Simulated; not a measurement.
One crystal and one scan (generalised stacking-fault energy along a line) at two levels, PBE (plane waves to 420 eV, PAW, scalar-relativistic) and r2SCAN (plane waves to 500 eV, PAW, scalar-relativistic), each from its own relaxed cell and on its own mesh.

The crystal is NbN (rock salt); the crystal slips on the {110} plane by s times a lattice vector of 3.13 Å, atoms relaxing along the normal only, γ being the energy change per area.

Energies are extrapolated to zero smearing. NbN is run without spin polarisation. NbN was relaxed with its symmetry unable to fall. This is a high-temperature form of NbN. Faults lie only 4.7 Å apart, and holding the cell height raises γ above its relaxed value. Some relaxations began with atoms very close together and may have settled on another branch. With partly filled bands, the k mesh leaves noise in γ, roughly 0.02 J/m² as judged from a few cases. Both scans cover s from 0.000 to 0.917.

```
quantity                                                            run 1  run 2
------------------------------------------------------------------  -----  -----
Lattice constant a (Å)                                              4.421  4.411
Highest computed γ on the line (J/m²)                                2.19   2.27
Steepest slope dγ/d(shift) before the first maximum (spline) (GPa)     27     29
```

Question: Which run is which level?

Answer: Run 1 is PBE, run 2 is r2SCAN. PBE gives the higher value for: lattice constant a. PBE gives the lower value for: highest computed γ on the line. Both give the same position of the highest point: s = 0.500.

(The slope of γ gives the shear force per area between the displaced halves; near zero shift its curvature is an elastic stiffness.)
